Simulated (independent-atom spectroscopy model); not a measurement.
Calculated for a thin film: kinematic factor at the mean atomic weight, Rutherford cross section in the laboratory frame with L'Ecuyer screening, area = atoms × cross section. Energy loss, isotope splitting and nuclear resonances are left out, resolution is ideal, and atoms about as light as the ion give no peak. Conditions: 2 MeV ⁴He ions, scattering angle 150°.

Problem. Which composition gives this spectrum?

```
energy (keV)  relative intensity
         770                 8.7
        1581                31.7
        1686                54.5
        1811                72.3
        1841               100.0
```

In this model the signal per atom, relative to the largest, is 0.0109 for the peak at 770, 0.159 for the peak at 1581, 0.273 for the peak at 1686, 0.723 for the peak at 1811, 1.00 for the peak at 1841.

A. Sr₂Sm₃Ta₂Cu₄O₁₀
B. Sr₂Sm₃TaCuO₉
C. Sr₂SmTaCu₂O₈
D. Sr₂Sm₂TaCu₂O₉

Solution. C. Assignments: 770 O, 1581 Cu, 1686 Sr, 1811 Sm, 1841 Ta. Intensity over signal per atom gives O 8.7/0.0109 ≈ 800, Cu 31.7/0.159 ≈ 200, Sr 54.5/0.273 ≈ 200, Sm 72.3/0.723 ≈ 100, Ta 100.0/1.00 ≈ 100, in the ratio 8 : 2 : 2 : 1 : 1.
